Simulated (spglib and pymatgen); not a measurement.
Film: Hg3(SF)2, I2₁3 (No. 199), a = b = c = 8.1908 Å, α = β = γ = 90.00°.

Substrate: Pt, Fm-3m (No. 225), a = b = c = 3.9432 Å, α = β = γ = 90.00°; face (110).

Task: Find a small coincidence cell for low-index faces of Hg3(SF)2 on Pt (110), and its misfit.

Result: One answer among several that fit: lattice matching after Zur and McGill, cells up to 250 Å², about 3 % in length and 1 % in angle, strain as put on the film; geometry alone, chemistry at the interface ignored.

| film face | film meshes | substrate meshes | area (Å²) | side 1 (Å) | side 2 (Å) | angle (°) | strain 1 (%) | strain 2 (%) |
|---|---|---|---|---|---|---|---|---|
| (001) | none | – | – | – | – | – | – | – |
| (110) | 2 | 9 | 98.9 | 8.36 | 11.83 | 90.0 | +2.1 | +2.1 |
| (111) | 2 | 21 | 230.9 | 11.83 | 19.52 | 90.0 | +2.1 | -2.7 |
| (211) | 2 | 15 | 164.9 | 11.83 | 13.94 | 90.0 | +2.1 | -1.7 |

Pt: Structure: Materials Project mp-126, relaxed with DFT.

Structure: Materials Project mp-7580, relaxed with DFT. Worked out with spglib and pymatgen to 0.01 Å.
